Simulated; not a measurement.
## ScTaN2 and its competing phases

Theory: DFT PBE, scalar-relativistic, plane waves, PAW. All cells share a 420 eV cutoff and Γ-centred k meshes spaced at most about 0.3 Å⁻¹ (about 0.25 or finer for metals, 2π included). No spin polarisation.

Formation energies are uncorrected and refer to the elements' standard structures at the same level (N₂ as a molecule).

These are static total energies at zero pressure. Spin–orbit coupling, which can matter for Ta, is left out.

The competitors are the elements and 10 reference phases of this chemical system (from databases or known types, among them ScTaN2, Ta2N, Ta3N, Ta3N5, Ta4N3, Ta4N5, Ta5N6, TaN), relaxed at the same level; some compounds that the Crystallography Open Database lists aren't among them, so the margin is a lower bound.

The candidate was reached from: random cell.

```yaml
crystal:
  lattice:
    - [3.07572, 0.00000, 0.00000]
    - [-1.53786, 2.66365, 0.00000]
    - [0.00000, 0.00000, 5.53393]
  atoms:
    - { symbol: Sc, position: [0.00000, 0.00000, 0.00000] }
    - { symbol: Ta, position: [0.00000, 0.00000, 0.50000] }
    - { symbol: N, position: [0.33333, 0.66667, 0.74383] }
    - { symbol: N, position: [0.66667, 0.33333, 0.25617] }
```

Problem. Where does it stand against these competitors?

Solution. Not the lowest form: another structure of the same formula lies lower. Its formation energy is -1.245 eV/atom. The lowest competing phase at this composition is this:

| phase | space group | source | share of atoms | ΔE_f (eV/atom) |
| --- | --- | --- | --- | --- |
| ScTaN2 | P6_3/mmc (No. 194) | Materials Project | 1.0000 | -1.636 |

The candidate lies 0.39 eV/atom above this phase. Its margin to the true hull is at least that. The candidate matches no cell in the subsets of the Crystallography Open Database and the Materials Project at hand. The margin is far too high for a likely synthesis.
